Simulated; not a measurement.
SrTiHO$_{2}$ in space group P4/mmm (No. 123; Sr on 1a, Ti on 1d, O on 2e, H on 1c) under volume change, PBE in a plane-wave PAW code, shape and atoms relaxed at each volume.

| V (Å³/atom) | E − E(relaxed) (meV/atom) | P (GPa) |
|---|---|---|
| 10.889 | 40.3 | 13.31 |
| 11.248 | 16.6 | 8.00 |
| 11.607 | (withheld) | (withheld) |
| 11.966 | 0.0 | -0.02 |
| 12.325 | (withheld) | (withheld) |
| 12.684 | 14.1 | -5.99 |
| 13.043 | 30.1 | -8.30 |

Complete the blanks.


- 12.325, E − E(relaxed) (meV/atom): 3.7
- 12.325, P (GPa): -3.22
- 11.607, E − E(relaxed) (meV/atom): 3.9
- 11.607, P (GPa): 3.63

What does a third-order Birch–Murnaghan fit give for V₀, B₀ and B′?

V₀ = 11.96 Å³/atom, B₀ = 115 GPa, B′ = 4.4.

The start of the workflow was typed in or built on a structure type; neither database checked (COD, Materials Project) lists it. Its standing as an ambient phase is unchecked. The PBE relaxation kept the symmetry of its start; whether a distortion lowers the energy is not shown. The final state is ferromagnetic, chosen from 4 collinear starts compared on coarse meshes (ties went to the first, and starts can fall back to one state), not a proven ground state. No Hubbard U is applied.

Potentials: the earlier of the program's two PAW sets.
